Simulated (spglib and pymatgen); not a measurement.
## CaI2: one structure

```cif
data_CaI2
_chemical_formula_sum 'Ca1 I2'
_space_group_name_H-M_alt 'P-3m1'
_space_group_IT_number 164
_space_group_name_Hall '-P 3 2"'
_cell_length_a 4.52897
_cell_length_b 4.52897
_cell_length_c 7.20983
_cell_angle_alpha 90.000
_cell_angle_beta 90.000
_cell_angle_gamma 120.000
loop_
_atom_site_label
_atom_site_type_symbol
_atom_site_symmetry_multiplicity
_atom_site_Wyckoff_symbol
_atom_site_fract_x
_atom_site_fract_y
_atom_site_fract_z
_atom_site_occupancy
Ca1 Ca 1 a 0.00000 0.00000 0.00000 1
I1 I 2 d 0.33333 0.66667 0.24430 1
```

Task: Which lines does a powder of this crystal give with Ag Kα radiation (λ = 0.560885 Å)?

Result: Simulated powder pattern, Ag Kα, λ = 0.560885 Å (kinematic, ideal powder, no thermal factors, no anomalous dispersion; the 30 strongest lines at most, above 1 %, up to 2θ = 30°):

| 2θ (°) | d (Å) | I/Imax (%) | hkl |
|---|---|---|---|
| 4.46 | 7.210 | 5.5 | (0001) |
| 8.20 | 3.922 | 9.4 | (1 0 -1 0) |
| 8.92 | 3.605 | 16 | (0002) |
| 9.34 | 3.445 | 100 | (0 1 -1 1)+(1 0 -1 1) |
| 12.13 | 2.654 | 30 | (0 1 -1 2)+(1 0 -1 2) |
| 14.23 | 2.264 | 30 | (1 1 -2 0) |
| 14.92 | 2.160 | 1.6 | (1 1 -2 1) |
| 15.73 | 2.049 | 26 | (1 0 -1 3)+(0 1 -1 3) |
| 16.44 | 1.961 | 1.7 | (2 0 -2 0) |
| 16.82 | 1.918 | 19 | (1 1 -2 2) |
| 17.05 | 1.892 | 21 | (2 0 -2 1)+(0 2 -2 1) |
| 17.90 | 1.802 | 5.2 | (0004) |
| 18.74 | 1.723 | 9.0 | (2 0 -2 2)+(0 2 -2 2) |
| 19.72 | 1.638 | 2.3 | (0 1 -1 4)+(1 0 -1 4) |
| 21.27 | 1.519 | 11 | (0 2 -2 3)+(2 0 -2 3) |
| 21.81 | 1.482 | 1.6 | (2 1 -3 0) |
| 22.27 | 1.452 | 19 | (1 2 -3 1)+(2 1 -3 1) |
| 22.94 | 1.410 | 15 | (1 1 -2 4) |
| 23.61 | 1.371 | 8.9 | (1 2 -3 2)+(2 1 -3 2) |
| 23.92 | 1.353 | 7.3 | (0 1 -1 5)+(1 0 -1 5) |
| 24.40 | 1.327 | 1.2 | (2 0 -2 4)+(0 2 -2 4) |
| 24.77 | 1.307 | 5.9 | (3 0 -3 0) |
| 25.68 | 1.262 | 13 | (2 1 -3 3)+(1 2 -3 3) |
| 26.38 | 1.229 | 5.3 | (3 0 -3 2)+(0 3 -3 2) |
| 27.94 | 1.162 | 4.5 | (2 0 -2 5)+(0 2 -2 5) |
| 28.26 | 1.149 | 2.6 | (0 1 -1 6)+(1 0 -1 6) |
| 28.36 | 1.145 | 1.6 | (1 2 -3 4)+(2 1 -3 4) |
| 28.68 | 1.132 | 3.7 | (2 2 -4 0) |

Coordinates from mp-30031 of the Materials Project (computed, not measured). Analysis: spglib and pymatgen, 0.01 Å.
